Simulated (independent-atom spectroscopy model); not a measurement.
K₂LiAlP₂: ion backscattering

Material: K₂LiAlP₂, density 2.054 g/cm³ (from a DFT-relaxed cell). Calculated for a thin film: kinematic factor at the mean atomic weight, Rutherford cross section in the laboratory frame with L'Ecuyer screening, area = atoms × cross section. Energy loss, isotope splitting and nuclear resonances are left out, resolution is ideal, and atoms about as light as the ion give no peak.

Conditions: 0.1 MeV ¹H ions, scattering angle 120°.

```
energy (keV)  assignment  relative intensity  kinematic factor  cross section (b/sr)
        64.5          Li                 1.2            0.6447                  2.02
        89.4          Al                23.6            0.8940                  38.3
        90.7           P                62.7            0.9070                  50.8
        92.6           K               100.0            0.9256                  81.0
```

Q: How do the shares of the listed intensity compare with the atomic fractions?

A: K: 53.3 % of the intensity, 33.3 % of the atoms; P: 33.4 % of the intensity, 33.3 % of the atoms; Al: 12.6 % of the intensity, 16.7 % of the atoms; Li: 0.7 % of the intensity, 16.7 % of the atoms. The Rutherford cross section grows roughly as Z².
